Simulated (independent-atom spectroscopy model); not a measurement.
## MgO: electron backscattering and penetration

Material: MgO, density 3.58 g/cm³ (nominal value). Monte Carlo simulation with 6000 electron tracks, free-atom Dirac elastic cross sections and the Joy-Luo stopping power; no straggling, secondaries or channelling.

Beam tilt 0° from the normal.

```
beam (keV)  backscatter coefficient  mean exit energy / beam energy  depth holding 99 % of tracks (nm)  median deposition depth (nm)  radius holding 90 % of exits (nm)
         2                     0.15                            0.60                                 50                            19                                 28
         7                     0.11                            0.59                                390                           160                                240
        25                     0.10                            0.57                               3500                          1500                               2200
```

Run: 0.59 s of CPU time on 1 thread of Intel(R) Xeon(R) Processor @ 2.60GHz (shared host), peak memory 0.87 GiB.
